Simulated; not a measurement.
A run. Input:

Input:
```yaml
crystal:
  lattice:
    - [4.3282621305, 1.4888947529, 0.0]
    - [-4.3282621305, 1.4888947529, 0.0]
    - [-3.5961904781, 0.0, 6.5151714558]
  atoms:
    - { symbol: Si, position: [0.6054312171, 0.3945687829, 0.8943920111] }
    - { symbol: Si, position: [0.3945687829, 0.6054312171, 0.1056079889] }
    - { symbol: Si, position: [0.1416429249, 0.8583570751, 0.5282648847] }
    - { symbol: Si, position: [0.8583570751, 0.1416429249, 0.4717351153] }
    - { symbol: Os, position: [0.8455277133, 0.1544722867, 0.7987050711] }
    - { symbol: Os, position: [0.1544722867, 0.8455277133, 0.2012949289] }
kpoints:
  mp_grid: { grid: [15, 15, 7] }
basis: { xc_grid: 2 }
hamiltonian:
  xc: pbesol
  pseudopotentials: { kind: paw }
scf:
  occupations: { method: gaussian, width: 0.05 }
relax:
  f_tol: 0.002
  max_steps: 60
  cell: { stress_tol: 0.015 }
output: { eigenvalues: true }
```

Output (shortened):

```
Pseudopotential: Si, paw, valence charge 4
Pseudopotential: Os, paw, valence charge 16
Functional definition: PBEsol
Crystal: 6 atoms, lattice volume = 83.972 Å³
Basis set: ecut = 420 eV, 1653 PW (Γ), exchange–correlation on 64×64×100 points (8 copies of the dense FFT grid, shifted against one another)
Bands: 30, of which v1, the nominal top of the filled ones, is band 24 counted from 1 (23 counted from 0)
Symmetry: 4 space group operations
Space group: C2/m (ITA 12), of the structure as read, at distance tolerance 4.4e-5 Å
k-points: 424 of 1575
SCF 1 converged in 6 iterations: F = -24990.951764 eV  dr2 = 7.65e-8
relax step   1: F+E_penalty+E_count = -24990.95176446 eV  Δ(F+E_penalty+E_count) = +0.000e0 eV  max|allowed force component| = 8.894e-3 eV/Å  Δτ_max = 0.0000 Å  P = +0.011 GPa  Ω = 83.972 Å³  (6 SCF iters, dr2 threshold 1.00e-7 eV, accepted)
Crystal: 6 atoms, lattice volume = 83.972 Å³
SCF 2 converged in 6 iterations: F = -24990.951782 eV  dr2 = 1.74e-11
relax step   2: F+E_penalty+E_count = -24990.95178172 eV  Δ(F+E_penalty+E_count) = -1.725e-5 eV  max|allowed force component| = 8.727e-3 eV/Å  Δτ_max = 0.0013 Å  P = -0.009 GPa  Ω = 83.972 Å³  energy of the carried Pulay correction = -1.290e-7 eV  (6 SCF …
Crystal: 6 atoms, lattice volume = 83.973 Å³
SCF 3 converged in 6 iterations: F = -24990.951795 eV  dr2 = 1.41e-12
relax step   3: F+E_penalty+E_count = -24990.95179549 eV  Δ(F+E_penalty+E_count) = -1.377e-5 eV  max|allowed force component| = 2.754e-3 eV/Å  Δτ_max = 0.0004 Å  P = -0.002 GPa  Ω = 83.973 Å³  energy of the carried Pulay correction = -4.607e-7 eV  (6 SCF …
Crystal: 6 atoms, lattice volume = 83.973 Å³
SCF 4 converged in 6 iterations: F = -24990.951796 eV  dr2 = 1.53e-13
relax step   4: F+E_penalty+E_count = -24990.95179647 eV  Δ(F+E_penalty+E_count) = -9.836e-7 eV  max|allowed force component| = 2.095e-3 eV/Å  Δτ_max = 0.0002 Å  P = -0.003 GPa  Ω = 83.973 Å³  energy of the carried Pulay correction = -2.436e-7 eV  (6 SCF …
Crystal: 6 atoms, lattice volume = 83.972 Å³
SCF 5 converged in 7 iterations: F = -24990.951797 eV  dr2 = 3.46e-15
relax step   5: F+E_penalty+E_count = -24990.95179689 eV  Δ(F+E_penalty+E_count) = -4.225e-7 eV  max|allowed force component| = 3.119e-4 eV/Å  Δτ_max = 0.0001 Å  P = +0.001 GPa  Ω = 83.972 Å³  energy of the carried Pulay correction = -2.558e-8 eV  (7 SCF …
Crystal: 6 atoms, lattice volume = 83.972 Å³
SCF 6 converged in 8 iterations: F = -24990.951797 eV  dr2 = 1.16e-17
relax step   6: F+E_penalty+E_count = -24990.95179678 eV  Δ(F+E_penalty+E_count) = +1.166e-7 eV  max|allowed force component| = 3.119e-4 eV/Å  Δτ_max = 0.0000 Å  P = +0.001 GPa  Ω = 83.972 Å³  stress off target by 4.69e-3 GPa  SCF on the basis re-selected at …
SCF converged after 8 iterations
Stability not checked: this state was not tested for a lower state beside it, because too few of the mixer's solves of this state at the end of the SCF gave a …
Free energy (F): -24990.951797 eV
Harris-Foulkes:  -24990.951797 eV  (|F-HF|=7.28e-12)
Internal energy: -24990.950931 eV  (E = F + TS)
E sigma→0 (E₀):  -24990.951364 eV
Entropy (-TS):   -0.000866 eV (-0.144 meV/atom)
Fermi energy:    16.027338 eV
--- Per-component energies (eV) ---
  E_band       = -297.935575
  E_kinetic    = 1301.670035
  E_local      = -3303.167213  (includes V_loc(G=0)·N_el)
  E_nonlocal   = 103.431690
  E_hartree    = 1400.276656
  E_xc         = -757.109735
  E_vxc        = -765.263760  (∫ρ·V_xc dr)
  E_paw        = -19756.006094  (= ΣΔE_a)
  E_vpaw       = -435.159502  (= ΣTr[D̂ρ^β])
  E_aug_tail   = -0.000137  (compensation charges beyond the density's cutoff)
  E_ewald      = -3980.668242
  E_core_change = 0.622109  (= ΣΔE_core)
  E_smearing   = -0.000866  (= −TS)
  E_closure    =  0.000000  (closes the sum)
  Σ components = -24990.951797   (vs F -24990.951797, Δ=0.00e0)
--- Forces (eV/Å), atoms counted from 1 ---
  atom   1  Si     0.00011188     0.00000000    -0.00015824
  atom   2  Si    -0.00011188     0.00000000     0.00015824
  atom   3  Si    -0.00031042     0.00000000    -0.00001030
  atom   4  Si     0.00031042     0.00000000     0.00001030
  atom   5  Os     0.00015308     0.00000000     0.00031188
  atom   6  Os    -0.00015308     0.00000000    -0.00031188
  max |Σ_I F_I| component: 0.00e0 eV/Å
--- Stress (GPa, compression-positive) ---
        0.001996       0.000000       0.001779
        0.000000      -0.001532       0.000000
        0.001779       0.000000       0.003509
  P = ⅓ Tr σ = 0.0013 GPa (0.013 kbar)
--- Band table (eV; the first three rows and the last of 424) ---
  k-point 0: bands = ["-70.4241", "-70.4171", "-30.0792", "-29.9225", "-29.8662", "-29.8521", "-29.7847", "-29.7741", "2.0949", "4.9711", "6.4009", "8.8614", "9.0668", "10.1254", "10.1579", "11.2163", "11.7625", "12.8720", "13.0798", "13.4387", "13.9129", …
  k-point 1: bands = ["-70.4241", "-70.4171", "-30.0785", "-29.9233", "-29.8662", "-29.8521", "-29.7847", "-29.7740", "2.1758", "4.6028", "6.7182", "8.8971", "9.0215", "10.2126", "10.3308", "11.2073", "11.6976", "12.8151", "12.9055", "13.4917", "13.7377", …
  k-point 2: bands = ["-70.4241", "-70.4171", "-30.0770", "-29.9250", "-29.8663", "-29.8520", "-29.7846", "-29.7738", "2.4157", "3.9543", "7.1449", "8.8271", "9.2613", "10.4016", "10.6924", "11.1961", "11.5132", "12.4344", "12.7197", "13.2963", "13.5350", …
  k-point 423: bands = ["-70.4240", "-70.4171", "-30.0765", "-29.9258", "-29.8666", "-29.8518", "-29.7892", "-29.7737", "3.9538", "4.9949", "5.6361", "5.6885", "9.2659", "9.9183", "10.8827", "11.6888", "12.0735", "12.6548", "13.0683", "13.4497", "14.1358", …
--- Relaxed structure (5 steps of the walk, 5 accepted, 1 SCFs on fresh bases) ---
  F+E_penalty+E_count = -24990.95179678 eV   max|allowed force component| = 3.119e-4 eV/Å   (the final SCF, on the basis selected at the relaxed cell)
  cell:  # Å, volume = 83.9719 Å³
    - [4.328763428969279, 1.4885831171437913, -0.0015010203138232652]
    - [-4.328763428969279, 1.4885831171437913, 0.0015010203138232652]
    - [-3.5988664180352203, 0.0, 6.517035233410362]
  atoms:
    - { symbol: Si, position: [0.6053714970186832, 0.39462850298131685, 0.8943812289000698] }
    - { symbol: Si, position: [0.394628502981317, 0.605371497018683, 0.10561877109993019] }
    - { symbol: Si, position: [0.1415448910533797, 0.8584551089466201, 0.5280964298096572] }
    - { symbol: Si, position: [0.8584551089466204, 0.14154489105337958, 0.47190357019034274] }
    - { symbol: Os, position: [0.8454540491582698, 0.15454595084173017, 0.7986340227210817] }
    - { symbol: Os, position: [0.15454595084173028, 0.8454540491582697, 0.20136597727891842] }
```

Cost: roughly 9 core-minutes on shared cores.

The workflow started from a Materials Project entry (that database holds measured and hypothetical structures alike); the Crystallography Open Database copy checked does not list it. Whether it is the stable phase at ambient conditions was not checked. Symmetry was held in the PBEsol relaxation; whether a distortion lowers the energy is not shown. The run is not spin-polarised. Scalar-relativistic: spin–orbit coupling is off unless named, which matters more the heavier the elements.

Potentials: the later of the program's two PAW sets.

The program is a plane-wave DFT code.
